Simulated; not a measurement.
TaSi2 (MoSi2 or CaC2 type), relaxed and computed with several functionals (plane waves, PAW).

| functional | a (Å) | c (Å) | V (Å³/atom) | ΔH_f (eV/atom) | B₀ by P(V) fit (GPa) |
|---|---|---|---|---|---|
| PBEsol | ? | ? | ? | ? | ? |
| r²SCAN | 3.267 | 8.153 | 14.50 | -0.38 | 189 |
| PBE | 3.283 | 8.215 | 14.75 | -0.41 | 178 |

### Question
Complete the blanks.

### Answer

- PBEsol, a (Å): 3.254
- PBEsol, c (Å): 8.156
- PBEsol, V (Å³/atom): 14.39
- PBEsol, ΔH_f (eV/atom): -0.51
- PBEsol, B₀ by P(V) fit (GPa): 191

Constructed cells (a structure type filled with these elements, in neither database checked): TaSi2, MoSi2 or CaC2 type. All cells were relaxed under the symmetry of their starts (and spin orders); stability against distortions was not tested throughout. Rows with no word on spin ran without spin polarisation. Scalar-relativistic: spin–orbit coupling is off unless named, which matters more the heavier the elements.

Potentials: the later of the program's two PAW sets.

The program is a plane-wave DFT code.

Formation energies count from the lowest solids of the elements computed at the same level, not from gases.
